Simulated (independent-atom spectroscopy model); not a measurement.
**PrPd₃: microprobe k-ratios**

Material: PrPd₃, density 10.781 g/cm³ (from a cell in the Crystallography Open Database). Simulated microprobe data: single-scattering Monte Carlo (8000 tracks, Dirac elastic cross sections, Joy-Luo stopping), k-ratios against notional pure-element standards, absorption on the way out, no fluorescence or Coster-Kronig feeding. H to Be give no line.

Beam 20 keV at normal incidence, take-off angle 40°.

```
 line  mass share (%)  k-ratio  k / mass fraction  escaping fraction  mean depth (nm)
Pr Lα            30.6    0.269               0.88               0.82              230
Pd Lα            69.4    0.655               0.94               0.75              250
```

Run: 0.94 s of CPU time on 1 thread of Intel(R) Xeon(R) Processor @ 2.60GHz (shared host), peak memory 0.87 GiB. The time includes the standards where they had not yet been cached.
